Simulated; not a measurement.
In DFT-PBEsol with PAW potentials, GaN in the rock salt structure (Fm-3m) relaxes to a = 4.220 Å. Ga has 6 nearest neighbours from 2.11 Å (octahedral); N has 6 nearest neighbours from 2.11 Å (octahedral). Against the elements it lies at -150 meV/atom, with no fitted shifts.

The Kohn–Sham gap is 0.54 eV (indirect). The valence maximum lies on the K–Γ line, 53 % of the way from K and the conduction minimum at X (3 equivalent valleys). The screened hybrid HSE06 puts the gap at 1.88 eV. Gap from PBEsol with spin–orbit coupling: 0.54 eV. Electrons at the band edge weigh 0.18, 0.18, 0.47 mₑ (principal values). The hole mass is 0.28, 1.1, 4.3 mₑ (principal values).

An equation-of-state fit gives a bulk modulus of 232 GPa. The relaxed-ion elastic constants in GPa are C11 = 360, C12 = 169, C44 = 216. The elastic constants imply a Debye temperature near 717 K. Perturbation theory gives ε∞ = 8.21. Born charges are Ga +3.57, N -3.57 e.

This is a known high-pressure phase of the composition, computed here at zero pressure and temperature. The cell was relaxed with PBEsol under the symmetry of its start; whether a distortion lowers the energy is not shown. The references are the lowest solids computed at this level, not always the standard phases (solids in place of the gases). Spin–orbit coupling is left out wherever it is not named.

Potentials: the earlier of the program's two PAW sets. The files were generated under PBE; for other functionals the program regenerates the frozen cores, and for LDA and PBEsol the local potential too.
